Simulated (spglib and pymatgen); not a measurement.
# ZnRh in Pm-3m

Space group Pm-3m (No. 221); a = b = c = 2.9902 Å, α = β = γ = 90.00°

| atom | site | symmetry | x | y | z |
|---|---|---|---|---|---|
| Zn | 1b | m-3m | 0.5000 | 0.5000 | 0.5000 |
| Rh | 1a | m-3m | 0.0000 | 0.0000 | 0.0000 |

Task: How many optical modes are there at Γ, of which symmetry, and which show in IR and Raman spectra?

Result: Point group m-3m, 2 atoms in the primitive cell, 6 modes. Γ = 2T1u. Acoustic: T1u. IR active: T1u. Raman active: none. Silent: none. (Labels as in phonopy's character tables, standard setting.)

Task: State what symmetry allows for the dielectric, piezoelectric and elastic tensors.

Result: Point group: m-3m
Centre of inversion: yes
Chiral (Sohncke) group: no
Spontaneous polarisation: forbidden
Dielectric tensor: 1 independent; non-zero ε11, ε22, ε33
Piezoelectric tensor: all zero
Elastic tensor: 3 independent; non-zero C11, C12, C13, C22, C23, C33, C44, C55, C66

(Cartesian frame: a along x, b in the xy plane; Voigt indices.)

Coordinates from mp-6938 of the Materials Project (computed, not measured). Analysis: spglib and pymatgen, 0.01 Å.
